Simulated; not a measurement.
One crystal and one scan (energy against volume) at two levels, r2SCAN (plane waves to 500 eV, PAW, scalar-relativistic) and PBEsol (plane waves to 420 eV, PAW, scalar-relativistic), each from its own relaxed cell and on its own mesh. The cell shown is that of r2SCAN.

TiO2 (anatase)

```
TiO2
1.0
   -1.88893     1.88893     4.79189
    1.88893    -1.88893     4.79189
    1.88893     1.88893    -4.79189
Ti O
2 4
Direct
  0.50000   0.50000   0.00000
  0.25000   0.75000   0.50000
  0.29273   0.29273   0.00000
  0.04273   0.54273   0.50000
  0.45727   0.95727   0.50000
  0.70727   0.70727   0.00000
```

The volume is varied about the relaxed value V₀ at fixed cell shape. The atoms relax within the cell's symmetry.

Energies are smeared free energies. The PBEsol relaxation began in C2/c and ended in I4_1/amd, the space group of anatase; the r2SCAN one began in I4_1/amd. TiO2 is run without spin polarisation. TiO2 was relaxed with its symmetry unable to fall. With the shape held, the modulus is that of even scaling; a crystal free to change shape is softer. Percentages come from the unrounded values.

Results of r2SCAN:

- Lattice constant a (Å) = 3.778
- Lattice constant c (Å) = 9.584
- Relaxed volume (Å³/atom) = 11.40
- Band gap of the relaxed cell, no spin-orbit coupling (eV) = 2.53
- Bulk modulus at fixed cell shape B₀ (third-order Birch-Murnaghan fit) (GPa) = 206.4

**Question.** Estimate the PBEsol values.

**Answer.** 
| quantity | PBEsol | r2SCAN − PBEsol |
|---|---|---|
| Lattice constant a (Å) | 3.770 | +0.008 (+0.2 %) |
| Lattice constant c (Å) | 9.552 | +0.032 (+0.3 %) |
| Relaxed volume (Å³/atom) | 11.31 | +0.09 (+0.8 %) |
| Band gap of the relaxed cell, no spin-orbit coupling (eV) | 2.11 | +0.42 (+20 %) |
| Bulk modulus at fixed cell shape B₀ (third-order Birch-Murnaghan fit) (GPa) | 201.7 | +4.7 (+2.3 %) |

r2SCAN gives the higher value for: lattice constant a; lattice constant c; relaxed volume; band gap of the relaxed cell, no spin-orbit coupling; bulk modulus at fixed cell shape B₀.

(A scan under strain: stresses follow from slopes of the energy per volume, elastic moduli from its curvatures.)
